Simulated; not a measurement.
An input:

Input:
```yaml
crystal:
  lattice:
    - [5.8253760293, 0.0, 0.0]
    - [0.0, 5.8253760293, 0.0]
    - [0.0, 0.0, 26.0]
  periodic: [true, true, false]
  atoms:
    - { symbol: Pd, position: [0.0, 0.0, 0.5] }
    - { symbol: Pd, position: [0.5, 0.5, 0.5] }
    - { symbol: P, position: [0.1243587115, 0.6243587115, 0.5] }
    - { symbol: P, position: [0.8756412885, 0.3756412885, 0.5] }
    - { symbol: P, position: [0.6243587115, 0.8756412885, 0.5] }
    - { symbol: P, position: [0.3756412885, 0.1243587115, 0.5] }
kpoints:
  mp_grid: { grid: [6, 6, 1] }
hamiltonian:
  xc: r2scan
  dispersion: d4
  pseudopotentials: { kind: paw }
scf:
  occupations: { method: gaussian, width: 0.01 }
relax:
  f_tol: 0.002
  max_steps: 80
  cell: { stress_2d_tol: 0.01 }
output:
  eigenvalues: true
```

Q: How many symmetry operations and irreducible k-points will the run report?

A: 16 operations, 10 of 36 k-points.

Q: With a cutoff of 500 eV, how many plane waves at Γ?

A: 22339.

It took about 4 core-minutes (a rough figure) on shared server cores.

Space group P4/mbm (planar pentagonal (Cairo)-type). The layer was typed in or built on a layer type; whether it exists free-standing was not checked. It is flat by the symmetry kept. Symmetry was held in the r²SCAN+D4 relaxation; whether a distortion lowers the energy is not shown. The run is not spin-polarised.

Potentials: the later of the program's two PAW sets.

The program is a plane-wave DFT code.
